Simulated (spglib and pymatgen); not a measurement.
Space group Amm2 (No. 38); a = 3.9833 Å, b = 5.7252 Å, c = 5.7507 Å, α = β = γ = 90.00°

```json
[
 {"atom": "Ba", "site": "2a", "symmetry": "mm2", "x": "0.0000", "y": "0.0000", "z": "0.0034"},
 {"atom": "Ti", "site": "2b", "symmetry": "mm2", "x": "0.5000", "y": "0.5000", "z": "0.0185"},
 {"atom": "O", "site": "4e", "symmetry": "m..", "x": "0.5000", "y": "0.2565", "z": "0.2349"},
 {"atom": "O", "site": "2a", "symmetry": "mm2", "x": "0.0000", "y": "0.0000", "z": "0.4882"}
]
```

Question: List all atoms of the conventional cell.

Answer: 10 atoms, in fractional coordinates:

```json
[
 {"atom": "Ba", "x": "0.0000", "y": "0.0000", "z": "0.0034"},
 {"atom": "Ba", "x": "0.0000", "y": "0.5000", "z": "0.5034"},
 {"atom": "Ti", "x": "0.5000", "y": "0.0000", "z": "0.5185"},
 {"atom": "Ti", "x": "0.5000", "y": "0.5000", "z": "0.0185"},
 {"atom": "O", "x": "0.5000", "y": "0.2435", "z": "0.7349"},
 {"atom": "O", "x": "0.5000", "y": "0.2565", "z": "0.2349"},
 {"atom": "O", "x": "0.5000", "y": "0.7435", "z": "0.2349"},
 {"atom": "O", "x": "0.5000", "y": "0.7565", "z": "0.7349"},
 {"atom": "O", "x": "0.0000", "y": "0.0000", "z": "0.4882"},
 {"atom": "O", "x": "0.0000", "y": "0.5000", "z": "0.9882"}
]
```

Coordinates from mp-5777 of the Materials Project (computed, not measured). Analysis: spglib and pymatgen, 0.01 Å.
